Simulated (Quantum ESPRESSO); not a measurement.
## Ti in ZrO₂: quadrupolar couplings

Host, cell and atoms relaxed with PBE and no dispersion term (field gradients by a PBE PAW density (pw.x of a modified build of Quantum ESPRESSO, JTH datasets) with the all-electron reconstruction of Petrilli and co-workers, 22.5 Ha, k-mesh 5×5×5 through Γ):

| site | site symmetry | Vzz (a.u.) | η_Q | ∣C_Q∣ (MHz) |
|---|---|---|---|---|
| Zr (atoms 1, 4, 7, 10) | m-3m | 0 | – | 0 (⁹¹Zr) |
| O (atoms 2, 3, 5, 6, 8, 9, …) | -43m | 0 | – | 0 (¹⁷O) |

Its cell: a = b = c = 5.1124 Å, α = β = γ = 90.00°.

Changed cell (atom 1 is the new one; 22.5 Ha, k-mesh 5×5×5 through Γ):

```yaml
crystal:
  lattice:
    - [5.04985, 0.00000, 0.00000]
    - [0.00000, 5.04985, 0.00000]
    - [0.00000, 0.00000, 5.04985]
  atoms:
    - { symbol: Ti, position: [0.00000, 0.00000, 0.00000] }
    - { symbol: O, position: [0.24579, 0.75421, 0.75421] }
    - { symbol: O, position: [0.24579, 0.24579, 0.75421] }
    - { symbol: Zr, position: [0.00000, 0.50000, 0.50000] }
    - { symbol: O, position: [0.24579, 0.24579, 0.24579] }
    - { symbol: O, position: [0.24579, 0.75421, 0.24579] }
    - { symbol: Zr, position: [0.50000, 0.00000, 0.50000] }
    - { symbol: O, position: [0.75421, 0.75421, 0.24579] }
    - { symbol: O, position: [0.75421, 0.24579, 0.24579] }
    - { symbol: Zr, position: [0.50000, 0.50000, 0.00000] }
    - { symbol: O, position: [0.75421, 0.24579, 0.75421] }
    - { symbol: O, position: [0.75421, 0.75421, 0.75421] }
```
The cell was made here from a computed Materials Project entry: one of 4 Zr replaced by Ti, cell and atoms relaxed (PBE without dispersion, pw.x of Quantum ESPRESSO, symmetry kept). The parent is ZrO2 in Fm-3m. The swapped cell is a model, not a known phase. Stability against distortions was not tested. The run has no spin polarisation.

Quadrupole moments taken as inputs (sizes, barn, from the tables of PySCF and pymatgen): ⁹¹Zr 0.176, ¹⁷O 0.0256, ⁴⁷Ti 0.302.

Principal values are ordered |Vxx| ≤ |Vyy| ≤ |Vzz|, η = (Vxx − Vyy)/Vzz, and C_Q = eQVzz/h is given by its size. Cores are frozen. Against all-electron runs on small test molecules, this scheme's |Vzz| missed by −2 to +6 % on O. Zr had no test against all-electron runs.

**Question.** What do the sites of the changed cell show?

**Answer.** 
```tsv
site	distance to atom 1 (Å)	Vzz (a.u.)	η_Q	∣C_Q∣ (MHz)
Ti (atom 1)	–	0	–	0
O (atoms 2, 3, 5, 6, 8, 9, …)	2.15	0.269	0.00	1.62
Zr (atoms 4, 7, 10)	3.57	0.209	0.00	8.64
```
The swap repeats in every cell, so this is an ordered compound and not a dilute impurity.
